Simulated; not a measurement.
WSe2:
Space group P-3m1 (No. 164); a = 3.296 Å, b = 3.296 Å, c = 7.377 Å, α = 90.00°, β = 90.00°, γ = 120.00°

```tsv
atom	site	symmetry	x	y	z
W	1a	-3m.	0.0000	0.0000	0.0000
Se	2d	3m.	0.3333	0.6667	0.2333
```

Relaxed at zero pressure with PBE in a plane-wave PAW code.

Problem. The volume is raised by 6 % and shape and atoms relax at that volume. What pressure results, and how do the axes share the change?

Solution. -0.1 GPa; a 0.0 %, b 0.0 %, c 6.0 %; the energy rises by 1 meV/atom.

Problem. Give the new structure.

Solution. 
Space group P-3m1 (No. 164); a = b = 3.296 Å, c = 7.818 Å, α = β = 90.00°, γ = 120.00°

```tsv
atom	site	symmetry	x	y	z
W	1a	-3m.	0.0000	0.0000	0.0000
Se	2d	3m.	0.3333	0.6667	0.2202
```

The phase is kept; no other phase was compared at this pressure.

A made-up cell: these elements were put on the sites of a structure type; the Crystallography Open Database copy checked does not list it. It is not the phase usual at ambient conditions (space group No. 194). Symmetry was held in the PBE relaxation; its stability against distortions is not shown here. No spin polarisation was allowed. A crystal of weakly bound layers computed without a dispersion correction: the cell and the soft elastic constants depend strongly on that. Spin–orbit coupling is left out wherever it is not named.

Potentials: the later of the program's two PAW sets.
